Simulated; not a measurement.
## Quadrupolar parameters in Si₂Mo under strain

The cell is a COD entry, relaxed with PBE at fixed cell and then changed (z compressed by 3 %, ions relaxed).

```
CELL_PARAMETERS angstrom
-1.60000 1.60000 3.81258
1.60000 -1.60000 3.81258
1.60000 1.60000 -3.81258
ATOMIC_POSITIONS crystal
Si 0.33456 0.33456 0.00000
Si 0.66544 0.66544 0.00000
Mo 0.00000 0.00000 0.00000
```

Atom numbers follow the list; atoms alike are taken as one site, whose name carries the number of the first.

Level of theory: DFT, PBE, plane waves and PAW, scalar-relativistic, 420 eV cutoff, Γ-centred 20×20×20 k-points, Fermi–Dirac smearing 0.05 eV.

C_Q = eQV_zz/h, which is 24.18 MHz for Q = 1 b and V_zz = 10²¹ V/m²; η = (V_xx − V_yy)/V_zz. ν_Q = 3|C_Q|/[2I(2I − 1)].

⁹⁵Mo: I = 5/2, Q = -22.00 mb. Quadrupole moments are those of Pyykkö's year-2017 table.

(1) Which values are expected at the nuclei?

## Answers

(1) 

| site | atoms (order as listed) | first shell | C_Q (MHz) | η | ν_Q (MHz) |
| --- | --- | --- | --- | --- | --- |
| Mo | 3 | 10 Si at 2.55–2.59 Å | 5.29 | 0.00 | 0.793 |

An axis of threefold or higher order runs through Mo, so V_zz lies along it and η is zero.

Si has no stable isotope with a ground-state quadrupole moment in the table, so these sites are left out.

With no gap above 0.1 eV, as in a metal, the gradients can converge slowly in k. Without spin–orbit coupling (the program notes it for Mo) the gradients can shift by some per cent, and by up to a factor of two, as the program warns. At this changed cell the PBE pressure is 10 GPa.

Run time: the run behind this (3 atoms in its input) needed 48 s of wall time on one thread of Arm Neoverse V1, with a peak memory of 0.68 GiB. The command was `dft run input.yaml --threads 1 --pin off --max-ram 3072MiB --backend cpu --events-out ev --progress --plain --runs-dir out`. The host was shared, and the program was a development build.
